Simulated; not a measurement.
Values for one crystal, relaxed and computed with DFT-PBEsol with PAW potentials; other levels are named.

- Volume per atom: 8.37 Å³
- Electronic character: metallic (no gap)
- Elastic constants (relaxed ions, GPa): C11 = 679, C12 = 69.9, C13 = 110, C33 = 476, C44 = 276
- Highest zone-centre frequency: 907 cm⁻¹
- Poisson's ratio: 0.12
- Pressure derivative B′: 3.9
- Zone-centre stability: no imaginary mode at Γ

### Question
Which of these materials gives this?
A. BRh, CsCl type
B. TiB2, P6/mmm (Ti on 1a, B on 2d)
C. YB2, MoSi2 or CaC2 type
D. TiSi2, Fddd (Ti on 8b, Si on 16f)

### Answer
B, TiB2, P6/mmm (Ti on 1a, B on 2d)

The cell was relaxed with PBEsol under the symmetry of its start. No spin polarisation was allowed. As this level gives no gap, shear constants depend on the k-mesh and smearing (Fermi–Dirac, 0.1 eV here). As this level gives no gap, phonon frequencies hold no LO–TO term and depend on the k-mesh and smearing (Fermi–Dirac, 0.1 eV here).

Potentials: the earlier of the program's two PAW sets. The files were generated under PBE; for other functionals the program regenerates the frozen cores, and for LDA and PBEsol the local potential too.
